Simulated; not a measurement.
A run. Input:

Input:
```yaml
crystal:
  lattice:
    - [-1.8950922156, 1.8950922156, 4.3354185087]
    - [1.8950922156, -1.8950922156, 4.3354185087]
    - [1.8950922156, 1.8950922156, -4.3354185087]
  atoms:
    - { symbol: Ta, position: [0.0, 0.0, 0.0] }
    - { symbol: Ga, position: [0.5, 0.5, 0.0] }
    - { symbol: Ga, position: [0.75, 0.25, 0.5] }
    - { symbol: Ga, position: [0.25, 0.75, 0.5] }
kpoints:
  mp_grid: { grid: [15, 15, 15] }
  band_path:
    path:
      - [[0.0, 0.0, 0.0], [0.0, 0.0, 0.5], [0.25, 0.25, 0.25], [0.0, 0.5, 0.0], [0.0, 0.0, 0.0], [0.5, 0.5, -0.5], [0.297768175, 0.702231825, -0.297768175]]  # Γ-X-P-N-Γ-M-S
      - [[-0.297768175, 0.297768175, 0.297768175], [0.0, 0.0, 0.0]]  # S_0-Γ
      - [[0.0, 0.0, 0.5], [-0.09553635, 0.09553635, 0.5]]  # X-R
      - [[0.5, 0.5, -0.09553635], [0.5, 0.5, -0.5]]  # G-M
    npoints: 12
hamiltonian:
  xc: r2scan
  pseudopotentials: { paw: { folder: ./paw }, kind: paw }
scf:
  n_extra_bands: 8
  convergence: { dr2_threshold: 0.0000000001 }
  occupations: { method: gaussian, width: 0.1 }
checkpoint: { write: metal.run }
output:
  forces: true
  stress: true
  eigenvalues: true
  cutoff_correction: 700 eV
  dos:
    e_range: [-15.0, 12.0]
    de: 0.05
    nscf_kmesh: { grid: [23, 23, 23] }
    projected: { site_lists: { cell: [Ga, Ta] } }
```

Output (shortened):

```
Pseudopotential: Ta, paw, valence charge 13
Pseudopotential: Ga, paw, valence charge 13
Functional definition: r2SCAN
Crystal: 4 atoms, lattice volume = 62.280 Å³
Basis set: ecut = 500 eV, 1587 PW (Γ), exchange–correlation on 160×160×160 points (64 copies of the dense FFT grid, shifted against one another)
Bands: 34, of which v1, the nominal top of the filled ones, is band 26 counted from 1 (25 counted from 0)
Symmetry: 16 space group operations
Space group: I4/mmm (ITA 139), of the structure as read, at distance tolerance 4.0e-5 Å
k-points: 288 of 3375
SCF iter   1: F=—  HF=-21316.750856 eV  |F-HF|=—  |Δ(HF+E_count)|=         —  Δρ=4.75e-2  dr2=1.89e0  dr2_τ=5.38e-2  ethr=3.10e-3  ⟨swp⟩=5.2  Hψ=35326  notcnv=0  defer=13
preconditioner: auto → Kerker (q_TF=auto, 2.647 Å⁻¹)
SCF iter   2: F=—  HF=-21316.681537 eV  |F-HF|=—  |Δ(HF+E_count)|=   6.93e-2  Δρ=3.12e-2  dr2=4.50e-1  dr2_τ=1.47e-2  ethr=3.10e-3  ⟨swp⟩=3.0  Hψ=19753  notcnv=0  defer=669
SCF iter   3: F=—  HF=-21316.795870 eV  |F-HF|=—  |Δ(HF+E_count)|=   1.14e-1  Δρ=1.12e-2  dr2=9.59e-2  dr2_τ=2.52e-3  ethr=8.65e-4  ⟨swp⟩=2.0  Hψ=17094  notcnv=0  defer=669
SCF iter   4: F=—  HF=-21316.792191 eV  |F-HF|=—  |Δ(HF+E_count)|=   3.68e-3  Δρ=4.42e-3  dr2=8.72e-3  dr2_τ=1.12e-3  ethr=1.84e-4  ⟨swp⟩=2.0  Hψ=17094  notcnv=0  defer=669
SCF iter   5: F=—  HF=-21316.793910 eV  |F-HF|=—  |Δ(HF+E_count)|=   1.72e-3  Δρ=1.17e-3  dr2=7.57e-4  dr2_τ=2.18e-5  ethr=1.68e-5  ⟨swp⟩=2.0  Hψ=16409  notcnv=0  defer=663
SCF iter   6: F=—  HF=-21316.794615 eV  |F-HF|=—  |Δ(HF+E_count)|=   7.05e-4  Δρ=3.89e-4  dr2=1.19e-4  dr2_τ=2.05e-6  ethr=1.45e-6  ⟨swp⟩=2.0  Hψ=15495  notcnv=0  defer=660
SCF iter   7: F=—  HF=-21316.794678 eV  |F-HF|=—  |Δ(HF+E_count)|=   6.27e-5  Δρ=1.32e-4  dr2=7.69e-6  dr2_τ=2.53e-7  ethr=2.29e-7  ⟨swp⟩=2.0  Hψ=15375  notcnv=0  defer=660
SCF iter   8: F=—  HF=-21316.794675 eV  |F-HF|=—  |Δ(HF+E_count)|=   2.34e-6  Δρ=7.09e-5  dr2=1.75e-6  dr2_τ=5.07e-8  ethr=1.48e-8  ⟨swp⟩=2.0  Hψ=15452  notcnv=0  defer=660
SCF iter  13: F=-21316.794677 eV  HF=-21316.794677 eV  |F-HF|=7.28e-12  |Δ(HF+E_count)|=  1.38e-10  Δρ=1.56e-7  dr2=1.18e-11  dr2_τ=2.86e-13  ethr=1.00e-12  ⟨swp⟩=8.9  Hψ=42440  notcnv=0
SCF 1 converged in 13 iterations: F = -21316.794677 eV  dr2 = 1.18e-11
NSCF: frozen V_eff on 112 k-points
NSCF: frozen V_eff on 936 k-points
SCF converged after 13 iterations
Free energy (F): -21316.794677 eV
Harris-Foulkes:  -21316.794677 eV  (|F-HF|=7.28e-12)
Internal energy: -21316.791062 eV  (E = F + TS)
E sigma→0 (E₀):  -21316.792870 eV
Entropy (-TS):   -0.003614 eV (-0.904 meV/atom)
Estimated correction to a cutoff of 700 eV: -0.004984 eV
Fermi energy:    15.339383 eV
--- Per-component energies (eV) ---
  E_band       = -107.177558
  E_kinetic    = 732.238119
  E_local      = -3834.645531  (includes V_loc(G=0)·N_el)
  E_nonlocal   = -285.972624
  E_hartree    = 2529.833795
  E_xc         = -480.041841
  E_vxc        = -436.700594  (∫ρ·V_xc dr)
  E_paw        = -14348.948901  (= ΣΔE_a)
  E_vpaw       = -1364.433548  (= ΣTr[D̂ρ^β])
  E_aug_tail   = 0.000163  (compensation charges beyond the density's cutoff)
  E_vtau       = 22.669061  (kinetic-family band-sum trace: ∫τ·v_τ [+ j·A + Jᵃ·Aᵃ] dr)
  E_ewald      = -5626.538511
  E_core_change = -2.715734  (= ΣΔE_core)
  E_smearing   = -0.003614  (= −TS)
  E_closure    = 0.000000  (closes the sum)
  Σ components = -21316.794677   (vs F -21316.794677, Δ=0.00e0)
  [band-id]    e_kinetic+e_local+e_nonlocal+2·e_hartree+e_vxc+e_vpaw+e_augmentation_tail+e_vtau = -107.177363   (vs E_band -107.177558, Δ=1.95e-4)
--- Forces (eV/Å), atoms counted from 1 ---
  atom   1  Ta     0.00000000     0.00000000     0.00000000
  atom   2  Ga     0.00000000     0.00000000     0.00000000
  atom   3  Ga     0.00000000     0.00000000     0.00000000
  atom   4  Ga     0.00000000     0.00000000     0.00000000
  max |Σ_I F_I| component: 2.26e-17 eV/Å
--- Stress (GPa, compression-positive) ---
        0.000579       0.000000       0.000000
        0.000000       0.000579       0.000000
        0.000000       0.000000       0.000995
  P = ⅓ Tr σ = 0.0007 GPa (0.007 kbar)
--- Band table (eV; the first three rows and the last of 288) ---
  k-point 0: bands = ["-54.8292", "-20.7789", "-20.7789", "-20.6033", "-0.9361", "-0.8406", "-0.7879", "-0.7118", "-0.7118", "-0.6756", "-0.6669", "-0.6196", "-0.6196", "-0.6000", "-0.3769", "-0.3733", "-0.3733", "-0.3200", "-0.1578", "2.2274", "9.8500", …
  k-point 1: bands = ["-54.8291", "-20.7819", "-20.7811", "-20.6029", "-0.9229", "-0.8318", "-0.7783", "-0.7141", "-0.7090", "-0.6739", "-0.6651", "-0.6264", "-0.6060", "-0.5897", "-0.3867", "-0.3845", "-0.3682", "-0.3273", "-0.1759", "2.3389", "9.9390", …
  k-point 2: bands = ["-54.8288", "-20.7902", "-20.7874", "-20.6019", "-0.8924", "-0.8044", "-0.7558", "-0.7210", "-0.6965", "-0.6706", "-0.6664", "-0.6225", "-0.5736", "-0.5706", "-0.4162", "-0.4028", "-0.3717", "-0.3479", "-0.2203", "2.6719", "10.1831", …
  k-point 287: bands = ["-54.8291", "-20.7818", "-20.7789", "-20.6093", "-0.9003", "-0.8989", "-0.8677", "-0.8668", "-0.7648", "-0.6943", "-0.6835", "-0.6301", "-0.4274", "-0.4232", "-0.4122", "-0.4094", "-0.3245", "-0.3092", "-0.1677", "4.3747", "4.8826", …
```

Cost: roughly 4 core-minutes on shared cores.

The first step of the workflow began from a Materials Project structure, measured or hypothetical; the Crystallography Open Database files this formula in space group No. 139, but the cells were not matched. Whether it is the stable phase at ambient conditions was not checked. The r²SCAN relaxation kept the symmetry of its start; whether a distortion lowers the energy is not shown. The run is not spin-polarised. Scalar-relativistic: spin–orbit coupling is off unless named, which matters more the heavier the elements.

Potentials: the earlier of the program's two PAW sets. The files were generated under PBE; for other functionals the program regenerates the frozen cores, and for LDA and PBEsol the local potential too.

The program is a plane-wave DFT code.
